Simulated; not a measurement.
V$_{3}$Ge in space group Fm-3m (No. 225; Ge on 4a, V on 4b, V on 8c), PBEsol (plane waves, PAW), all energies at zero smearing, with the estimated change up to a 700 eV cutoff added, with one set of potentials and settings (totals compare only within such a set). Cell of 4 atoms (1 Ge, 3 V): -12910.215 eV.

| element | reference phase | E (eV/atom) |
|---|---|---|
| Ge | Fd-3m, 2 atoms in the cell | -4253.5039 |
| V | Im-3m, 1 atoms in the cell | -2885.2974 |

Formation energy per atom, worked out: (-12910.215 − 1×(-4253.5039) − 3×(-2885.2974))/4 = -0.205 eV/atom (-20 kJ per mol of atoms), at 0 K, without zero-point energy or fitted corrections.

A made-up cell: these elements were put on the sites of a structure type; neither database checked (COD, Materials Project) lists it. COD files the formula under space group No. 223, so this cell is another polymorph or a model. Whether it is the stable phase at ambient conditions was not checked. The PBEsol relaxation kept the symmetry of its start. At this level the phase is mechanically unstable. Magnetic state: ferromagnetic, the only order run, not a proven ground state. The references are the lowest solids computed at this level, not always the standard phases.

Potentials: the earlier of the program's two PAW sets. The files were generated under PBE; for other functionals the program regenerates the frozen cores, and for LDA and PBEsol the local potential too.
